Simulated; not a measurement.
A relaxed structure of WC. These are PBE (plane waves to 420 eV, PAW, scalar-relativistic) values and carry that method's errors.

```cif
data_CW
_chemical_formula_sum 'W1 C1'
_space_group_name_H-M_alt 'P 1'
_space_group_IT_number 1
_cell_length_a 2.92187
_cell_length_b 2.92187
_cell_length_c 2.84712
_cell_angle_alpha 90.000
_cell_angle_beta 90.000
_cell_angle_gamma 120.000
loop_
_space_group_symop_operation_xyz
  'x, y, z'
loop_
_atom_site_label
_atom_site_type_symbol
_atom_site_fract_x
_atom_site_fract_y
_atom_site_fract_z
_atom_site_occupancy
W1 W 0.66667 0.33333 0.00000 1
C1 C 0.33333 0.66667 0.50000 1
```

Find the space group and the Wyckoff positions (tolerance 0.01 Å).

Space group P-6m2 (No. 187); a = b = 2.9219 Å, c = 2.8471 Å, α = β = 90.00°, γ = 120.00°

```
atom  site  symmetry       x       y       z
----  ----  --------  ------  ------  ------
W       1e      -6m2  0.6667  0.3333  0.0000
C       1d      -6m2  0.3333  0.6667  0.5000
```

This is the AFLOW prototype AB_hP2_187_d_a (B_h, as in WC).

Give the shortest distances between elements (the closest pairs, up to four, under 3.6 Å).

C–W 2.21 Å; W–W 2.85 Å; C–C 2.85 Å.

```yaml
volume_per_atom: 10.53 Å³
band_gap: no gap (metallic)
Density of states at the Fermi level: about 0.15 states/eV/atom (0.05 eV Fermi–Dirac broadening, 18×18×16 k-mesh)
```

No spin polarisation in the result.

It was reached from a disturbed copy of a P6/mmm (No. 191) cell, against which it lies -1.29 eV/atom.
